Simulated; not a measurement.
Si$_{2}$Mo (MoSi2 or CaC2 type), relaxed and computed with several functionals (plane waves, PAW).

```
functional  a (Å)  c (Å)  V (Å³/atom)  ΔH_f (eV/atom)  B₀ by P(V) fit (GPa)
----------  -----  -----  -----------  --------------  --------------------
r²SCAN          ?      ?            ?               ?                     ?
PBEsol      3.190  7.821        13.27           -0.60                   218
PBE         3.217  7.873        13.58           -0.49                   204
LDA         3.174  7.778        13.06           -0.59                   225
```

Complete the blanks.


- r²SCAN, a (Å): 3.202
- r²SCAN, c (Å): 7.820
- r²SCAN, V (Å³/atom): 13.36
- r²SCAN, ΔH_f (eV/atom): -0.47
- r²SCAN, B₀ by P(V) fit (GPa): 217

All cells were relaxed under the symmetry of their starts (and spin orders); stability against distortions was not tested throughout. Named crystals with no word on spin ran without spin polarisation. Scalar-relativistic: spin–orbit coupling is off unless named, which matters more the heavier the elements.

Potentials: the earlier of the program's two PAW sets. The files were generated under PBE; for other functionals the program regenerates the frozen cores, and for LDA and PBEsol the local potential too.

The program is a plane-wave DFT code.

Formation energies count from the lowest solids of the elements computed at the same level, not from gases.
